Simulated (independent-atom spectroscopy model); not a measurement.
Model calculation of the refractive index n = 1 − δ + i β from Henke atomic scattering factors, independent atoms; the tables cover 30 eV to 30 keV.

The intended calculation: TbCu₄Ag, density 9.744 g/cm³, photon energy 5414.7 eV.

Task: This was typed. What does the program do?

```yaml
formula: TbCu4Ag
density: 9744   # g/cm3
photon_energy: 5414.7   # eV
```

Result: It runs and returns δ = 5.808e-02, β = 5.138e-03. The density was typed in kg/m³, 1000 times too large, and δ and β scale with it. The sound input gives δ = 5.808e-05 and β = 5.138e-06.
